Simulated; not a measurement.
Input and command of a plane-wave DFT calculation:

```yaml
crystal:
  lattice:
    - [2.9575814253, 0.0, 0.0]
    - [0.0, 2.9575814253, 0.0]
    - [0.0, 0.0, 2.9575814253]
  atoms:
    - { symbol: V, position: [0.5, 0.5, 0.5], spin: 2.0 }
    - { symbol: Os, position: [0.0, 0.0, 0.0] }
basis:
  ecutwfc: 420
kpoints:
  mp_grid: { grid: [6, 6, 6] }
hamiltonian:
  xc: pbesol
scf:
  occupations: { method: gaussian, width: 0.1 }
  lower_state_search: "off"
output:
  forces: true
  stress: true
  eigenvalues: true
  populations: true
magnetization:
  spin_polarized: true
```

```bash
dft run input.yaml --threads 1 --pin off --max-ram 2560MiB --backend cpu --events-out ev --progress --plain --runs-dir out
```

Processor: Arm Neoverse V1, 1 thread, on a host shared with other jobs.

Task: How long does it run, and how much memory does it take?

Result: About 3.3 s on 1 thread of Arm Neoverse V1 (shared host), peak memory 0.28 GiB. It solves 20 bands at 20 k points (the mesh reduced by symmetry) with about 485 plane waves, in 21 SCF iterations.
